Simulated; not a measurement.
LiMgBN2 (space group I-4m2)

```
CELL_PARAMETERS angstrom
     -1.88481     1.88481     4.42999
      1.88481    -1.88481     4.42999
      1.88481     1.88481    -4.42999
ATOMIC_POSITIONS crystal
  Li 0.25000 0.75000 0.50000
  Mg 0.75000 0.25000 0.50000
  B  0.50000 0.50000 0.00000
  N  0.65085 0.65085 0.00000
  N  0.34915 0.34915 0.00000
```

Two-dimensional scan of atom 4 (N, nearest neighbour B at 1.337 Å; its periodic images, 3.77 Å or more away, move with it): u runs along (0.707, 0.707, 0.000), v along (0.000, 0.000, 1.000) (Cartesian). Cell and other atoms are fixed.

Computed with r2SCAN (plane waves to 500 eV, PAW, scalar-relativistic). k mesh 10×10×10 (Γ-centred), Fermi-Dirac smearing 0.05 eV. Energies are smeared free energies. Points where atoms come too close for the PAW data are left out (x in tables, blank in figures). LiMgBN2 was relaxed with its symmetry unable to fall. This structure of LiMgBN2 comes from the Materials Project and wasn't matched to a measured cell, so whether it has been observed is unchecked.

Changes of ΔE (meV/cell) from the point u = 0.000 Å, v = 0.000 Å when one coordinate moves alone (two changes are said to add if the coupling is within 5 % of the smaller one, nearly so within 20 %):

| point | change |
|---|---|
| u = 0.000 Å, v = -0.100 Å | 316.8 |
| u = -0.200 Å, v = 0.000 Å | 190.6 |
| u = -0.100 Å, v = 0.000 Å | 46.8 |
| u = 0.100 Å, v = 0.000 Å | 46.8 |
| u = 0.200 Å, v = 0.000 Å | 190.6 |
| u = 0.000 Å, v = 0.100 Å | 218.8 |
| u = 0.000 Å, v = 0.200 Å | 738.8 |

Q: Do the two effects add at u = 0.100 Å, v = 0.100 Å? Give the computed change.

A: The sum of the single changes is 46.8 + (218.8) = 265.6; the calculation gives 284.7, so the coupling contributes 19.1 (over 20 % of the smaller single change, not additive).

Q: What is the change at u = 0.200 Å, v = -0.100 Å, where both move, and how far is it from the sum?

A: The sum of the single changes is 190.6 + (316.8) = 507.4; the calculation gives 388.0, so the coupling contributes -119.4 (over 20 % of the smaller single change, not additive).

Q: What is the change at u = -0.200 Å, v = 0.200 Å, where both move, and how far is it from the sum?

A: The sum of the single changes is 190.6 + (738.8) = 929.4; the calculation gives 1055.9, so the coupling contributes 126.5 (over 20 % of the smaller single change, not additive).

(For displaced atoms, the force is minus the slope of the energy, and its curvature is a force constant, which sets phonon frequencies.)
